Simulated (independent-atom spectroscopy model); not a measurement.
Simulated: angle-resolved photoelectron peak ratio of a uniform film on a substrate, with effective attenuation lengths from TPP-2M inelastic mean free paths (nominal band gaps) corrected for elastic scattering by the single-scattering albedo, Dirac-Hartree-Slater cross sections, magic-angle geometry in the dipole approximation. Angles are from the surface normal. Film In (7.29 g/cm³) on MgO (3.58 g/cm³), photon energy 5414.7 eV, peaks In 2p3/2 (film) and Mg 1s (substrate).

Attenuation lengths: 2.95 nm for the film peak in the film, 6.57 nm for the substrate peak in the film and 7.19 nm in the substrate.

Q: The model is R = R∞·[1 − exp(−d/(L_f cos θ))]/exp(−d/(L_s cos θ)), with L_f and L_s the lengths of the film and substrate peaks in the film, and R∞ = 3.207 the ratio of the two bulk signals. How thick is the film?

```
emission angle (°)  film/substrate ratio
                 0                  13.1
                10                  13.4
                20                  14.5
                30                  16.6
                40                  20.9
                45                  24.5
                50                  30.2
                55                  39.8
```

A: d = 9.5 nm. At normal emission 1 − exp(−d/L_f) = 0.960 and exp(−d/L_s) = 0.235, which gives R ≈ 13.1.
